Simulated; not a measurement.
An unnamed-code run. Input:

Unnamed-code input:
```yaml
crystal:
  lattice:
    - [4.6825394847, 2.703465432, 1.8680150902]
    - [-4.6825394847, 2.703465432, 1.8680150902]
    - [0.0, -5.406930864, 1.8680150902]
  atoms:
    - { symbol: Si, position: [0.0238357425, 0.7220658254, 0.5262802916] }
    - { symbol: Si, position: [0.9761642575, 0.2779341746, 0.4737197084] }
    - { symbol: Si, position: [0.5262802916, 0.0238357425, 0.7220658254] }
    - { symbol: Si, position: [0.4737197084, 0.9761642575, 0.2779341746] }
    - { symbol: Si, position: [0.7220658254, 0.5262802916, 0.0238357425] }
    - { symbol: Si, position: [0.2779341746, 0.4737197084, 0.9761642575] }
    - { symbol: Si, position: [0.7157474158, 0.7157474158, 0.7157474158] }
    - { symbol: Si, position: [0.2842525842, 0.2842525842, 0.2842525842] }
kpoints:
  mp_grid: { grid: [9, 9, 9] }
  band_path:
    path:
      - [[0.0, 0.0, 0.0], [0.5, 0.0, 0.0], [0.5, -0.5, 0.5], [0.2462400582, -0.7537599418, 0.2462400582]]  # Γ-L-T-P_0
      - [[0.2462400582, 0.2462400582, 0.2462400582], [0.0, 0.0, 0.0], [0.5, -0.5, 0.0]]  # P_2-Γ-F
    npoints: 22
basis: { xc_grid: 2 }
hamiltonian:
  xc: pbesol
  pseudopotentials: { kind: paw }
scf:
  n_extra_bands: 16
  convergence: { dr2_threshold: 0.0000000001 }
  occupations: { method: gaussian, width: 0.05 }
checkpoint: { write: metal.run }
output:
  forces: true
  stress: true
  eigenvalues: true
  cutoff_correction: 700 eV
  dos:
    e_range: [-15.0, 12.0]
    de: 0.05
    nscf_kmesh: { grid: [14, 14, 14] }
    projected: { site_lists: { cell: [Si] } }
```

Output (shortened):

```
Pseudopotentials: kind: paw
Pseudopotential: Si, paw, valence charge 4
Functional definition: PBEsol
Crystal: 8 atoms, lattice volume = 141.884 Å³
Basis set: ecut = 420 eV, 2803 PW (Γ), exchange–correlation on 80×80×80 points (8 copies of the dense FFT grid, shifted against one another)
Bands: 32, of which v1, the nominal top of the filled ones, is band 16 counted from 1 (15 counted from 0)
Symmetry: 6 space group operations
Space group: R-3 (ITA 148), of the structure as read, at distance tolerance 5.2e-5 Å
k-points: 125 of 729
PAW frozen core: Si, regenerated for the run's functional, and the local potential with it
Initial wavefunctions: pseudopotential atomic-orbital guess
Eigensolver: davidson
Functional: x = pbesol(κ = 0.804, μ = 0.12345679012345678), c = pbesol(β = 0.046)
SCF iter   1: F=—  HF=-4971.018365 eV  |F-HF|=—  |Δ(HF+E_count)|=         —  Δρ=2.95e-3  dr2=1.34e-2  ethr=1.77e-3  ⟨swp⟩=5.9  Hψ=21300  notcnv=0  defer=408
all-band conjugate gradients solve this SCF's bands
preconditioner: auto → Resta (q_TF=auto, 2.129 Å⁻¹)
SCF iter   2: F=—  HF=-4971.016963 eV  |F-HF|=—  |Δ(HF+E_count)|=   1.40e-3  Δρ=1.66e-3  dr2=3.97e-3  ethr=4.20e-5  ⟨swp⟩=1.7  Hψ=5965  notcnv=0  defer=633
SCF iter   3: F=—  HF=-4971.016233 eV  |F-HF|=—  |Δ(HF+E_count)|=   7.30e-4  Δρ=1.90e-4  dr2=8.50e-5  ethr=1.24e-5  ⟨swp⟩=2.1  Hψ=4816  notcnv=0  defer=633
SCF iter   4: F=—  HF=-4971.016199 eV  |F-HF|=—  |Δ(HF+E_count)|=   3.44e-5  Δρ=5.59e-5  dr2=5.16e-6  ethr=2.66e-7  ⟨swp⟩=2.6  Hψ=4544  notcnv=0  defer=633
SCF iter   5: F=—  HF=-4971.016200 eV  |F-HF|=—  |Δ(HF+E_count)|=   1.27e-6  Δρ=8.98e-6  dr2=1.56e-7  ethr=1.61e-8  ⟨swp⟩=2.8  Hψ=4639  notcnv=0  defer=633
SCF iter   6: F=—  HF=-4971.016200 eV  |F-HF|=—  |Δ(HF+E_count)|=   3.18e-7  Δρ=1.15e-6  dr2=2.57e-9  ethr=4.87e-10  ⟨swp⟩=2.1  Hψ=4212  notcnv=0  defer=633
SCF iter   7: F=-4971.016200 eV  HF=-4971.016200 eV  |F-HF|=1.82e-12  |Δ(HF+E_count)|=  1.06e-10  Δρ=1.54e-7  dr2=3.09e-11  ethr=1.00e-12  ⟨swp⟩=9.5  Hψ=24584  notcnv=0
SCF 1 converged in 7 iterations: F = -4971.016200 eV  dr2 = 3.09e-11
NSCF: frozen V_eff on 112 k-points
NSCF: frozen V_eff on 464 k-points
SCF converged after 7 iterations
Free energy (F): -4971.016200 eV
Harris-Foulkes:  -4971.016200 eV  (|F-HF|=1.82e-12)
Internal energy: -4971.015503 eV  (E = F + TS)
E sigma→0 (E₀):  -4971.015851 eV
Entropy (-TS):   -0.000697 eV (-0.087 meV/atom)
Estimated correction to a cutoff of 700 eV: -0.002763 eV
Fermi energy:    7.809716 eV
--- Per-component energies (eV) ---
  E_band       = 76.192643
  E_kinetic    = 323.607888
  E_local      = -131.037332  (includes V_loc(G=0)·N_el)
  E_nonlocal   = 207.477727
  E_hartree    = 35.991628
  E_xc         = -439.174762
  E_vxc        = -376.895999  (∫ρ·V_xc dr)
  E_paw        = -3990.692157  (= ΣΔE_a)
  E_vpaw       = -18.942938  (= ΣTr[D̂ρ^β])
  E_aug_tail   = 0.000049  (compensation charges beyond the density's cutoff)
  E_ewald      = -977.441029
  E_core_change = 0.252485  (= ΣΔE_core)
  E_smearing   = -0.000697  (= −TS)
  E_closure    = 0.000000  (closes the sum)
  Σ components = -4971.016200   (vs F -4971.016200, Δ=0.00e0)
  [band-id]    e_kinetic+e_local+e_nonlocal+2·e_hartree+e_vxc+e_vpaw+e_augmentation_tail = 76.192651   (vs E_band 76.192643, Δ=7.79e-6)
--- Forces (eV/Å), atoms counted from 1 ---
  atom   1  Si     0.00049529    -0.00066488    -0.00021272
  atom   2  Si    -0.00049529     0.00066488     0.00021272
  atom   3  Si     0.00032816     0.00076137    -0.00021272
  atom   4  Si    -0.00032816    -0.00076137     0.00021272
  atom   5  Si    -0.00082345    -0.00009650    -0.00021272
  atom   6  Si     0.00082345     0.00009650     0.00021272
  atom   7  Si     0.00000000     0.00000000    -0.00060606
  atom   8  Si     0.00000000     0.00000000     0.00060606
  max |Σ_I F_I| component: 2.79e-17 eV/Å
--- Stress (GPa, compression-positive) ---
       -0.000582       0.000000       0.000000
        0.000000      -0.000582       0.000000
        0.000000       0.000000      -0.002442
  P = ⅓ Tr σ = -0.0012 GPa (-0.012 kbar)
  The stress holds the Pulay correction. Without it, at fixed plane waves, as pw.x and ABINIT print it: P = -0.0308 GPa
  The stress includes an estimate of the error left by incomplete SCF convergence (largest component  0.0000 GPa; it does not cover the PAW one-centre terms).
--- Band table (eV; the first three rows and the last of 125) ---
  k-point 0: bands = ["-5.1048", "-0.5616", "-0.1172", "-0.1172", "0.0961", "1.2201", "1.2201", "1.3292", "2.7606", "2.7606", "3.2506", "3.5807", "3.5807", "6.4036", "6.4036", "6.9849", "9.5091", "9.6954", "9.6954", "11.8682", "11.8682", "12.4274", "12.7264", "12.7264", "13.0482", "13.4329", "13.4329", "13.7880", "14.4458", "14.4998", "14.4998", "15.5450"]
  k-point 1: bands = ["-5.0278", "-0.7585", "-0.4833", "-0.2036", "0.0247", "1.1700", "1.3159", "1.6215", "2.5928", "2.9324", "3.6028", "3.8648", "4.0899", "6.0451", "6.2038", "6.7817", "9.6892", "10.0613", "10.1223", "11.2289", "11.3827", "11.7862", "12.5618", "12.8117", "12.9182", "13.2533", "13.4123", "13.5609", "14.1263", "14.4882", "14.5796", "15.1362"]
  k-point 2: bands = ["-4.7994", "-1.4622", "-0.8593", "-0.4337", "-0.0820", "0.9614", "1.5270", "2.3372", "2.5362", "3.4595", "4.2178", "4.5019", "5.1722", "5.3756", "5.5703", "6.7499", "9.6911", "10.0072", "10.1743", "10.6870", "11.0418", "11.5106", "11.5621", "12.1801", "12.5625", "12.8230", "13.1046", "13.8946", "13.9982", "14.3539", "14.5746", "14.9100"]
  k-point 124: bands = ["-2.8716", "-2.5402", "-2.1688", "-1.6846", "-1.1087", "-0.8442", "3.2781", "4.0139", "4.1565", "4.6097", "4.7579", "5.1476", "5.4000", "6.0662", "7.7931", "7.9342", "9.2726", "9.7502", "9.9708", "10.1440", "10.5821", "10.8662", "11.0000", "11.2689", "11.6311", "11.7021", "11.9599", "11.9783", "12.2723", "12.4550", "13.2308", "13.5260"]
  band table: 32 of 32 bands, residual norms ≤ 1.0e-3 eV
```

Cost: roughly 2.3 core-minutes on shared cores.

The first step of the workflow began from a Materials Project structure, measured or hypothetical; the Crystallography Open Database copy checked does not list it. It is not the phase usual at ambient conditions (space group No. 227). The PBEsol relaxation kept the symmetry of its start; its stability against distortions is not shown here.

Potentials: the later of the program's two PAW sets.

The unnamed code is a plane-wave DFT program.
